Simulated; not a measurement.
## Pressure gauges and gaskets: equation-of-state parameters at work

Candidates compared on computed values. Bulk modulus and its pressure derivative give the pressure that a small compression needs; a soft, simple solid makes a sensitive pressure gauge, a stiff one a good anvil or seat.

The reference row is NaCl. Hydrostatic compression by 3 % of the volume (V₀/V = 1.0309), no change of phase.

Data:

Methods, by column: B₀, B₀′: r²SCAN, Birch–Murnaghan fit of energy against volume; volume per atom: r²SCAN, relaxed cell.

The figures follow from the printed values by these rules: linear estimate = B₀ × compression; P = (B₀/B₀′)[(V₀/V)^B₀′ − 1]; modulus under load = B₀ + B₀′P; relative pressure = P/P_ref.

```tsv
crystal	B₀ (GPa)	B₀′	V (Å³/atom)	linear estimate (GPa)	Murnaghan pressure (GPa)	modulus there (GPa)	pressure (relative)
NaCl (rock salt), reference	27.5	4.7	22.04	0.83	0.8997	31.7	1.00
RbAu4In6 (P-6m2, hP11)	63.5	5.8	23.61	1.9	2.113	75.8	2.3
NaTcO4 (I4₁/a, tI24)	32.2	5.8	13.67	0.97	1.072	38.4	1.19
Rb2PtCl6 (Fm-3m, cF36)	15.1	6.9	27.67	0.45	0.5113	18.6	0.57
SrRh6As4 (P-6m2, hP11)	179	5.0	15.84	5.4	5.884	208	6.5
RbLuO2 (R-3m, hR4)	93.5	4.7	16.24	2.8	3.059	108	3.4
```

Runs started from generated or typed cells of the structure named: NaCl. Whether these are the forms stable at ambient conditions was not checked: RbAu4In6 (P-6m2, hP11); NaTcO4 (I4₁/a, tI24); Rb2PtCl6 (Fm-3m, cF36); SrRh6As4 (P-6m2, hP11); RbLuO2 (R-3m, hR4). Spin–orbit coupling is left out unless named.

Worked example:

Worked for RbAu4In6 (P-6m2, hP11):

- linear estimate: 63.5 × 3/100 = 1.9 GPa
- P = (63.5/5.8) × (1.0309^5.8 − 1) = 2.113 GPa
- modulus there: 63.5 + 5.8 × 2.113 = 75.8 GPa
- relative pressure: 2.113/0.8997 = 2.3

Worked for NaCl:

linear estimate: 27.5 × 3/100 = 0.83 GPa; P = (27.5/4.7) × (1.0309^4.7 − 1) = 0.8997 GPa; modulus there: 27.5 + 4.7 × 0.8997 = 31.7 GPa.

Result:

In order of relative pressure, highest first: SrRh6As4 (P-6m2, hP11) (6.5 ± 0.33), RbLuO2 (R-3m, hR4) (3.4 ± 0.17), RbAu4In6 (P-6m2, hP11) (2.3 ± 0.12), NaTcO4 (I4₁/a, tI24) (1.19 ± 0.060), NaCl (1.00 ± 0.050), Rb2PtCl6 (Fm-3m, cF36) (0.57 ± 0.029). The ± follows from allowances picked for this note (B₀ 5 %, B₀′ 0.4), carried to first order and added in quadrature, each row's own inputs moving alone; ≈ joins neighbours closer than their two ± added in quadrature.

The usual expectation is that B₀ falls with volume per atom (a modulus is an energy per volume, so compact lattices are stiff). These rows show that weakly (rank correlation −0.54 over 6 rows); without NaTcO4 (I4₁/a, tI24) it is −0.90.

Caveats:

B₀′ is the least certain number of such a fit, often by half a unit. Where several phases of a formula are at hand, those over 0.1 eV/atom above the lowest were not drawn (by r²SCAN where it compared them, else by the largest value; a layered or molecular lowest phase counts only with a dispersion term); other phases could lie lower still. Rows were sampled with a lean to familiar crystals, related or not, whatever their agreement with measurement; tables with many equal figures were not kept. Limits of the draw: no layered crystals, B₀′ of 2 to 8; no unfamiliar magnets, and cubic perovskites only if shown or known to be stable. As a rule kept out of such tables: 4f compounds, open-shell compounds run without a Hubbard term, cells found unstable in the tests at hand, cells close to a higher symmetry, and runs set to a pressure or over 12 % in volume from the crystal's fullest run.
